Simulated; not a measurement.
Relaxed candidate structures of MgS:

A. Fm-3m (No. 225), cF8, rock salt type; a = 5.1551 Å, b = 5.1551 Å, c = 5.1551 Å, α = 90.00°, β = 90.00°, γ = 90.00°; Mg 4b (0.500, 0.500, 0.500); S 4a (0.000, 0.000, 0.000)

B. P4/mmm (No. 123), tP2; a = b = 3.4751 Å, c = 4.2551 Å, α = β = γ = 90.00°; Mg 1c (0.500, 0.500, 0.000); S 1a (0.000, 0.000, 0.000)

C. Cmmm (No. 65), oS4; a = 3.5858 Å, b = 6.5770 Å, c = 3.4055 Å, α = 90.00°, β = 90.00°, γ = 90.00°; Mg 2c (0.000, 0.500, 0.500); S 2a (0.000, 0.000, 0.000)

Question: Order them by energy per atom (lowest first) at the level PBE-D3(BJ) (plane waves to 420 eV, PAW, scalar-relativistic).

Answer: A (reference, the lowest of the structures calculated here), C (+0.438 eV/atom), B (+0.534 eV/atom)

Question: Give each candidate's band gap.

Answer: No candidate is metallic. A: 2.85 eV (no spin-orbit coupling); B: 1.72 eV (no spin-orbit coupling); C: 1.11 eV (no spin-orbit coupling).

Each run could gain symmetry but not lose that of its start, so entries can be saddle points. From databases, or of a type measured for this composition: Fm-3m, cF8, rock salt type; the others are generated cells (placed on structure types, drawn at random, substituted or restacked) that were not matched to a known phase here. Energies are at zero temperature and pressure, without zero-point motion. Each cell has its own k-point mesh; energy differences are given only to the digits this allows. No spin polarisation in the result.
